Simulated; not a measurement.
Problem. TiNi3 in space group P6_3/mmc (No. 194; Ni on 6h, Ti on 2c) is relaxed with the unnamed program at the PBEsol level (PAW). What lattice parameters of the conventional cell result?

Solution. a = 5.034 Å, c = 4.109 Å.

Problem. Give the free coordinates with the occupied sites.

Solution. In one choice of origin and axes:

```tsv
atom	site	symmetry	x	y	z
Ni	6h	mm2	0.3240	0.1620	0.2500
Ti	2c	-6m2	0.3333	0.6667	0.2500
```

The start of the workflow was typed in or built on a structure type; the Crystallography Open Database files this formula in space group No. 194, but the cells were not matched. Its standing as an ambient phase is unchecked. Symmetry was held in the PBEsol relaxation; whether a distortion lowers the energy is not shown. The workflow began spin-polarised and lost its moments. Axis ratios of metals converge slowly with the k-mesh, so a and c are less sure than the volume.

Potentials: the earlier of the program's two PAW sets. The files were generated under PBE; for other functionals the program regenerates the frozen cores, and for LDA and PBEsol the local potential too.
